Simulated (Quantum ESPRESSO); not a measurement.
# Planted mistakes on one cell of Ti4O6NF

Calculated results; nothing here was measured. They come from pw.x of Quantum ESPRESSO 7.5, a plane-wave density functional program, with PseudoDojo standard norm-conserving files (v0.5 for PBE, v0.4.1 for LDA and PBEsol). The cells are made up: elements, strain and atom displacements were drawn at random, and nothing was relaxed. There is no spin polarisation, spin-orbit coupling or dispersion term.

The cell has 12 sites of a fluorite lattice. Sites 1 to 4 hold Ti Ti Ti Ti; sites 5 to 12 hold O O O O O O N F. Cell vectors in Å: (4.886, -0.013, -0.036); (-0.013, 4.880, 0.007); (-0.036, 0.007, 4.773). Settings: PBE, cutoff 1143 eV, 5 x 5 x 5 k mesh shifted by half a step, Fermi-Dirac smearing of 0.025 eV.

The intended run has a self-consistency threshold of 1e-07 eV, a smearing term of 0.000 eV, a pressure of 1.86 GPa and 22 iterations. Each further run changes one thing: all lengths scaled by 1.0057; atoms of sites 5 and 12 exchanged; cutoff 812 eV; files of LDA; smearing 0.39 eV; threshold 0.5 eV. A coarse mesh keeps the shift, and a charged cell sits in a uniform background.

```
run  change of free energy (eV)  smearing term -TS (eV)  change of P (GPa)  largest change of a force component (eV/Å)  iterations
  A                       0.001                   0.000              -3.99                                       0.067          19
  B                       0.083                   0.000              -1.57                                       0.132           8
  C                       1.396                   0.000             -15.00                                       0.050          24
  D                      -0.449                  -1.458               1.64                                       0.448          20
  E                       6.434                   0.000             -14.85                                       0.099          19
  F                       0.154                   0.000               0.27                                       3.213          27
```

A rerun of the intended cell at 1437 eV and k mesh 7 x 7 x 7 moved values by no more than 0.002 eV in the cell's energy, 0.05 GPa in stress and 0.006 eV/Å in force.

Question: which change belongs to which run?

## Worked reading

Run B has the fewest iterations, as a run stopped early does. Run D has the largest smearing term, as wide smearing gives. Run C has a higher energy and the largest fall in pressure, as too small a basis gives. Run A changes the volume by a factor of 1.0172; minus its pressure change over the logarithm of that factor, 234 GPa, is a rough bulk modulus with clamped atoms. Energies from files of another functional, or of a charged cell, have another zero and say nothing on stability; the pressure of a charged cell rests on the program's zero of potential too.

## Key

```
run                             change
  A       all lengths scaled by 1.0057
  B                   threshold 0.5 eV
  C                      cutoff 812 eV
  D                   smearing 0.39 eV
  E                       files of LDA
  F  atoms of sites 5 and 12 exchanged
```